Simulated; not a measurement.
FeS2 in space group Pnnm (No. 58; Fe on 2a, S on 4g), r²SCAN (plane waves, PAW), all energies at zero smearing, with the estimated change up to a 700 eV cutoff added, with one set of potentials and settings (totals compare only within such a set). Cell of 6 atoms (2 Fe, 4 S): -12598.164 eV.

```
element                             reference phase  E (eV/atom)
-------  ------------------------------------------  -----------
Fe       Im-3m, 1 atoms in the cell, spin-polarised   -4485.8961
S                        P2/c, 32 atoms in the cell    -905.8156
```

Formation energy per atom, worked out: (-12598.164 − 2×(-4485.8961) − 4×(-905.8156))/6 = -0.518 eV/atom (-50 kJ per mol of atoms), at 0 K, without zero-point energy or fitted corrections.

Symmetry was held in the r²SCAN relaxation; of distortions, only those at the zone centre were tested. The workflow began spin-polarised and lost its moments. The references are the lowest solids computed at this level, not always the standard phases.

Potentials: the later of the program's two PAW sets.
